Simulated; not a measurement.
Input:

Input:
```yaml
crystal:
  lattice:
    - [4.0768002958, 0.0, 0.0]
    - [0.0, 4.0768002958, 0.0]
    - [0.0, 0.0, 4.0768002958]
  atoms:
    - { symbol: Al, position: [0.0, 0.0, 0.0] }
    - { symbol: Pd, position: [0.0, 0.5, 0.5] }
    - { symbol: Pd, position: [0.5, 0.0, 0.5] }
    - { symbol: Pd, position: [0.5, 0.5, 0.0] }
    - { symbol: N, position: [0.5, 0.5, 0.5] }
kpoints:
  mp_grid: { grid: [18, 18, 18] }
hamiltonian:
  xc: pbesol
  pseudopotentials: { paw: { folder: ./paw }, kind: paw }
scf:
  occupations: { method: fermi_dirac, width: 0.1 }
elastic: { mode: relaxed_ion, stencil: two_point, amplitude: 0.005, f_tol: 0.0005 }
```

Output (shortened):

```
Pseudopotential: Al, paw, valence charge 3
Pseudopotential: Pd, paw, valence charge 18
Pseudopotential: N, paw, valence charge 5
Functional definition: PBEsol
Crystal: 5 atoms, lattice volume = 67.758 Å³
Basis set: ecut = 420 eV, 1357 PW (Γ), exchange–correlation on 60×60×60 points (8 copies of the dense FFT grid, shifted against one another)
Bands: 38, of which v1, the nominal top of the filled ones, is band 31 counted from 1 (30 counted from 0)
Symmetry: 48 space group operations
Space group: Pm-3m (ITA 221), of the structure as read, at distance tolerance 4.1e-5 Å
k-points: 220 of 5832
SCF 1 converged in 12 iterations: F = -21623.362642 eV  dr2 = 4.98e-14
Crystal: 5 atoms, lattice volume = 67.419 Å³
Symmetry: 16 space group operations
k-points: 550 of 5832
SCF 2 converged in 11 iterations: F = -21623.360720 eV  dr2 = 6.46e-15
Crystal: 5 atoms, lattice volume = 68.096 Å³
SCF 3 converged in 8 iterations: F = -21623.361259 eV  dr2 = 5.28e-14
Crystal: 5 atoms, lattice volume = 67.757 Å³
Symmetry: 8 space group operations
k-points: 910 of 5832
SCF 4 converged in 9 iterations: F = -21623.362483 eV  dr2 = 9.07e-15
Crystal: 5 atoms, lattice volume = 67.757 Å³
SCF 5 converged in 7 iterations: F = -21623.362483 eV  dr2 = 9.22e-14
SCF converged after 12 iterations
Free energy (F): -21623.362642 eV
Harris-Foulkes:  -21623.362642 eV  (|F-HF|=3.64e-12)
Internal energy: -21623.313815 eV  (E = F + TS)
E sigma→0 (E₀):  -21623.338228 eV
Entropy (-TS):   -0.048827 eV (-9.765 meV/atom)
Fermi energy:    16.573503 eV
--- Per-component energies (eV) ---
  E_band       = -575.788532
  E_kinetic    = 1495.913804
  E_local      = -7599.754772  (includes V_loc(G=0)·N_el)
  E_nonlocal   = 1164.928158
  E_hartree    = 3147.236276
  E_xc         = -508.958654
  E_vxc        = -628.244797  (∫ρ·V_xc dr)
  E_paw        = -11815.563986  (= ΣΔE_a)
  E_vpaw       = -1303.105031  (= ΣTr[D̂ρ^β])
  E_aug_tail   = 0.001545  (compensation charges beyond the density's cutoff)
  E_ewald      = -7508.071002
  E_core_change = 0.954813  (= ΣΔE_core)
  E_smearing   = -0.048827  (= −TS)
  E_closure    = 0.000000  (closes the sum)
  Σ components = -21623.362642   (vs F -21623.362642, Δ=0.00e0)
--- Forces (eV/Å), atoms counted from 1 ---
  atom   1  Al     0.00000000     0.00000000     0.00000000
  atom   2  Pd     0.00000000     0.00000000     0.00000000
  atom   3  Pd     0.00000000     0.00000000     0.00000000
  atom   4  Pd     0.00000000     0.00000000     0.00000000
  atom   5  N      0.00000000     0.00000000     0.00000000
  max |Σ_I F_I| component: 0.0 eV/Å
--- Stress (GPa, compression-positive) ---
        0.113467       0.000000       0.000000
        0.000000       0.113467       0.000000
        0.000000       0.000000       0.113467
  P = ⅓ Tr σ = 0.1135 GPa (1.135 kbar)
--- Band table (eV; the first three rows and the last of 220) ---
  k-point 0: bands = ["-68.4724", "-68.4415", "-68.4415", "-34.5431", "-34.5431", "-34.5431", "-34.0769", "-34.0769", "-34.0769", "-34.0694", "-34.0694", "-34.0694", "-0.8385", "7.9483", "11.1276", "11.1276", "11.1276", "11.6006", "11.6006", "11.6995", …
  k-point 1: bands = ["-68.4722", "-68.4417", "-68.4415", "-34.5429", "-34.5429", "-34.5427", "-34.0775", "-34.0770", "-34.0770", "-34.0696", "-34.0696", "-34.0694", "-0.8228", "7.9730", "11.0914", "11.0914", "11.1349", "11.5002", "11.6237", "11.6241", …
  k-point 2: bands = ["-68.4716", "-68.4423", "-68.4414", "-34.5421", "-34.5421", "-34.5415", "-34.0792", "-34.0773", "-34.0773", "-34.0701", "-34.0701", "-34.0696", "-0.7773", "8.0458", "11.0028", "11.0028", "11.0996", "11.1565", "11.5941", "11.6919", …
  k-point 219: bands = ["-68.4517", "-68.4517", "-68.4517", "-34.7026", "-34.4395", "-34.4395", "-34.1572", "-34.1572", "-34.1572", "-34.0097", "-34.0097", "-34.0097", "1.0512", "7.6697", "7.6697", "7.6697", "9.5129", "12.5299", "12.5299", "12.5299", …
--- Elastic constants: 2 strain directions × 2 members + reference (group order 48) ---
  dense FFT box of the reference and of every strained cell: 30×30×30
  strains applied: 11, 23; error gains: componentwise 1.00 (the most a stress slope's error grows in a printed constant), spectral 1.73 (1 for all six strains …
  C = ∂σ_k/∂η_j (tension-positive GPa; Voigt order 11 22 33 23 13 12):
       312.348    134.425    134.425      0.000      0.000      0.000
       134.425    312.348    134.425      0.000      0.000      0.000
       134.425    134.425    312.348      0.000      0.000      0.000
         0.000      0.000      0.000     29.943      0.000      0.000
         0.000      0.000      0.000      0.000     29.943      0.000
         0.000      0.000      0.000      0.000      0.000     29.943
  reference stress σ⁰ (GPa):     -0.113     -0.113     -0.113      0.000      0.000      0.000
  moduli (Voigt/Reuss/Hill, GPa): K = 193.73/193.73/193.73   G = 53.55/40.76/47.15   E = 130.85   ν = 0.387
  mechanically stable: yes (min eigenvalue of sym C = 29.94 GPa)
  strain η (Voigt 11):  stress-route row diagonal C_11 = 312.35 GPa, energy-path curvature d²(F+E_count+ΔE)/dδ²/Ω₀ = 312.29 GPa
         δ    σ_11 (GPa)             F (eV)   n_scf  n_hpsi   n_pw
    -5.000e-3      -1.7148      -21623.3607204      11  423373   1357   relax 0 steps, max|allowed force component| 0.0 eV/Å
     5.000e-3       1.4087      -21623.3612595       8  340775   1357   relax 0 steps, max|allowed force component| 0.0 eV/Å
  strain η (Voigt 23):  stress-route row diagonal C_44 = 29.94 GPa, energy-path curvature d²(F+E_count+ΔE)/dδ²/Ω₀ = 30.00 GPa
         δ    σ_23 (GPa)             F (eV)   n_scf  n_hpsi   n_pw
    -5.000e-3      -0.1497      -21623.3624830       9  611913   1357   relax 0 steps, max|allowed force component| 0.0 eV/Å
     5.000e-3       0.1497      -21623.3624830       7  500300   1357   relax 0 steps, max|allowed force component| 0.0 eV/Å
```

Cost: about 6 core-minutes (a rough figure) on shared cores.

The start of the workflow was typed in or built on a structure type; neither database checked (COD, Materials Project) lists it. Whether it is the stable phase at ambient conditions was not checked. The PBEsol relaxation kept the symmetry of its start. At this level the phase is dynamically unstable (imaginary phonons). No spin polarisation was allowed. As this level gives no gap, shear constants depend on the k-mesh and smearing (Fermi–Dirac, 0.1 eV here). Spin–orbit coupling is left out wherever it is not named.

Potentials: the earlier of the program's two PAW sets. The files were generated under PBE; for other functionals the program regenerates the frozen cores, and for LDA and PBEsol the local potential too.

The program is a plane-wave DFT code.
